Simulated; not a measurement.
GeCN2: what symmetry allows forces and stress to be

```yaml
crystal:
  lattice:
    - [1.87591, 1.08306, 5.07346]
    - [-1.87591, 1.08306, 5.07346]
    - [0.00000, -2.16611, 5.07346]
  atoms:
    - { symbol: Ge, position: [0.00842, 0.00842, 0.00842] }
    - { symbol: C, position: [0.49770, 0.49770, 0.49770] }
    - { symbol: N, position: [0.41969, 0.41969, 0.41969] }
    - { symbol: N, position: [0.57419, 0.57419, 0.57419] }
```

These are results of an electronic-structure code, DFT PBE, scalar-relativistic, plane waves, PAW, not measurements.

Cutoff 420 eV; k points 9×9×9 on the computed 4-atom cell (Γ-centred); Gaussian smearing, width 0.02 eV; no spin polarisation.

This distorted cell has space group R3m, with 6 operations.

Problem. Without a calculation: in which directions can each atom feel a force?

Solution. A force must be left unchanged by every operation that keeps its atom in place, so it lies in the space that those operations leave fixed. Atoms that the group maps onto each other feel forces of one size.
```
atom site symmetry operations at the site equivalent to atom allowed force (Cartesian)
 Ge1             3m                       6                   1   along (0.00, 0.00, 1.00)
  C2             3m                       6                   2   along (0.00, 0.00, 1.00)
  N3             3m                       6                   3   along (0.00, 0.00, 1.00)
  N4             3m                       6                   4   along (0.00, 0.00, 1.00)
```

That leaves 4 independent force components of 12, tied by 1 condition that the forces sum to zero, so 3 remain. A relaxation in this cell that keeps the symmetry moves the atoms in these directions alone.

Problem. And the stress tensor?

Solution. It must be invariant under the point group, which leaves 2 independent components: yz, xz, xy vanish; xx = yy.

Problem. Do the computed values obey this?

Solution. Yes. Forces (eV/Å):
```
Ge1  0.000  0.000 -0.273
C2   0.000  0.000  0.655
N3   0.000  0.000 -6.839
N4   0.000  0.000  6.458
```

Stress (GPa, compression positive, xx yy zz yz xz xy): -5.96 -5.96 30.68 0.00 0.00 0.00. The program imposes the same operations on density, forces and stress, so this confirms the analysis and is no independent test of the calculation.

The PBE single point behind this (4 atoms in its input) took 4.8 s on one thread (processor not recorded). The program was a development build.
